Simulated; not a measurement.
Ta3N5:
```xyz
16
Lattice="1.9508 -5.1525 0.0000 1.9508 5.1525 0.0000 0.0000 0.0000 10.3394" Properties=species:S:1:pos:R:3 pbc="T T T"
Ta     1.9508     3.1150     2.5849
Ta     1.9508    -3.1150     7.7546
Ta     1.9508    -3.7778     4.5547
Ta     1.9508     3.7778     5.7847
Ta     1.9508     3.7778     9.7244
Ta     1.9508    -3.7778     0.6150
N      1.9508     4.6690     3.9366
N      1.9508    -4.6690     6.4029
N      1.9508    -4.6690     9.1063
N      1.9508     4.6690     1.2332
N      1.9508    -1.9726     5.9338
N      1.9508     1.9726     4.4056
N      1.9508     1.9726     0.7641
N      1.9508    -1.9726     9.5753
N      1.9508     2.7130     7.7546
N      1.9508    -2.7130     2.5849
```

Relaxed with PBE. Special points in fractions of this cell's reciprocal vectors: Γ (0.000, 0.000, 0.000); Y (-0.500, 0.500, 0.000); C0 (-0.286, 0.714, 0.000); Σ0 (0.286, 0.286, 0.000); Z (0.000, 0.000, 0.500); A0 (0.286, 0.286, 0.500); E0 (-0.286, 0.714, 0.500); T (-0.500, 0.500, 0.500); S (0.000, 0.500, 0.000); R (0.000, 0.500, 0.500).

Task: List the band energies nearest the valence-band maximum at these points for PBE (plane waves, PAW).

Result: In eV from the valence-band maximum; about four levels below and three above (degenerate sets whole), none deeper than 8.9 eV; points with the same levels are listed once.

```csv
k,below,above
Γ,-0.84 -0.54 -0.33 -0.06,1.47 1.70 2.09
Y,-0.99 -0.94 -0.86 -0.32,1.24 1.86 2.28
C0,-1.46 -1.46 -1.12 -0.91 -0.51,1.85 2.27 2.36
Z,-0.74 -0.74 -0.57 -0.57,1.61 1.61 2.46 2.46
A0,-1.19 -1.19 -0.99 -0.99,2.37 2.37 2.68 2.68
T,-1.21 -1.21 -0.60 -0.60,1.58 1.58 2.62 2.62
S,-1.08 -1.04 -0.62 -0.42,1.75 1.80 2.62
R,-0.77 -0.77 -0.55 -0.55,1.94 1.94 2.67 2.67
```

Space group Cmcm. The first step of the workflow began from a Materials Project structure, measured or hypothetical; the Crystallography Open Database files this formula in space group No. 63, but the cells were not matched. Whether it is the stable phase at ambient conditions was not checked. The PBE relaxation kept the symmetry of its start; its stability against distortions is not shown here. The run is not spin-polarised. Spin–orbit coupling is left out wherever it is not named.

Potentials: the later of the program's two PAW sets.
